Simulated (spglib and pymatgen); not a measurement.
## LiIn in Fd-3m

Space group Fd-3m, origin choice 1 (No. 227); a = b = c = 6.8150 Å, α = β = γ = 90.00°

| atom | site | symmetry | x | y | z |
|---|---|---|---|---|---|
| Li | 8a | -43m | 0.0000 | 0.0000 | 0.0000 |
| In | 8b | -43m | 0.5000 | 0.5000 | 0.5000 |

Problem. Decompose the zone-centre vibrations into irreducible representations and say which are IR or Raman active.

Solution. Point group m-3m, 4 atoms in the primitive cell, 12 modes. Γ = 2T2g + 2T1u. Acoustic: T1u. IR active: T1u. Raman active: 2T2g. Silent: none. (Labels as in phonopy's character tables, standard setting.)

Coordinates from mp-22460 of the Materials Project (computed, not measured). Worked out with spglib and pymatgen to 0.01 Å.
